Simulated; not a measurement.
Ta:
```yaml
crystal:
  lattice:
    - [2.86856, 0.00000, 0.00000]
    - [-1.43428, 2.48425, 0.00000]
    - [0.00000, 0.00000, 5.08334]
  atoms:
    - { symbol: Ta, position: [0.33333, 0.66667, 0.75000] }
    - { symbol: Ta, position: [0.66667, 0.33333, 0.25000] }
```

Relaxed with PBEsol. Special points in fractions of this cell's reciprocal vectors: Γ (0.000, 0.000, 0.000); M (0.500, 0.000, 0.000); K (0.333, 0.333, 0.000); A (0.000, 0.000, 0.500); L (0.500, 0.000, 0.500); H (0.333, 0.333, 0.500).

Task: List the band energies nearest the Fermi level at these points for PBEsol (plane waves, PAW).

Result: In eV from the Fermi level; about four levels below and three above (degenerate sets whole), none deeper than 8.9 eV; points with the same levels are listed once.

| k | below | above |
|---|---|---|
| Γ | -8.32 -5.01 -0.55 | 0.06 0.59 0.59 |
| M | -4.00 -3.49 -0.39 -0.35 | 0.57 0.82 5.83 |
| K | -1.97 -1.97 -1.66 -0.57 -0.57 | 1.15 4.24 4.24 |
| A | -6.41 -6.41 -1.18 -1.18 | 0.64 0.64 0.64 0.64 |
| L | -4.48 -4.48 -2.39 -2.39 | 1.63 1.63 2.66 2.66 |
| H | -2.03 -2.03 -0.56 -0.56 | 1.59 1.59 5.42 5.42 |

Space group P6_3/mmc (hcp (Mg type)). The start of the workflow was typed in or built on a structure type; the Crystallography Open Database copy checked does not list it. It is not the phase usual at ambient conditions (space group No. 229). The cell was relaxed with PBEsol under the symmetry of its start. At this level the phase is dynamically unstable (imaginary phonons). No spin polarisation was allowed. Scalar-relativistic: spin–orbit coupling is off unless named, which matters more the heavier the elements.

Potentials: the earlier of the program's two PAW sets. The files were generated under PBE; for other functionals the program regenerates the frozen cores, and for LDA and PBEsol the local potential too.
